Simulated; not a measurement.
NiO (nearly rock salt, R-3m), r²SCAN (plane waves, PAW), all energies at zero smearing, with the estimated change up to a 700 eV cutoff added, with one set of potentials and settings (totals compare only within such a set). Cell of 4 atoms (2 Ni, 2 O): -12827.233 eV.

```csv
element,reference phase,E (eV/atom)
Ni,"Fm-3m, 1 atoms in the cell, spin-polarised",-5845.2912
O,"C2/m, 4 atoms in the cell, spin-polarised",-566.0281
```

Formation energy per atom, worked out: (-12827.233 − 2×(-5845.2912) − 2×(-566.0281))/4 = -1.149 eV/atom (-111 kJ per mol of atoms), at 0 K, without zero-point energy or fitted corrections.

The cell lies within 0.08 Å of space group Fm-3m (rock salt), so the lower symmetry may be a remainder of the relaxation or due to the spin order. The cell was relaxed with r²SCAN under the symmetry of its start, as lowered by the spin order. Magnetic state: antiferromagnetic, chosen from 3 collinear starts compared on coarse meshes (ties went to the first, and starts can fall back to one state), not a proven ground state. Textbook magnetic order: antiferromagnetic. Other orbital occupations within this spin state were not tried. No Hubbard U is applied. The references are the lowest solids computed at this level, not always the standard phases (solids in place of the gases).

Potentials: the later of the program's two PAW sets.
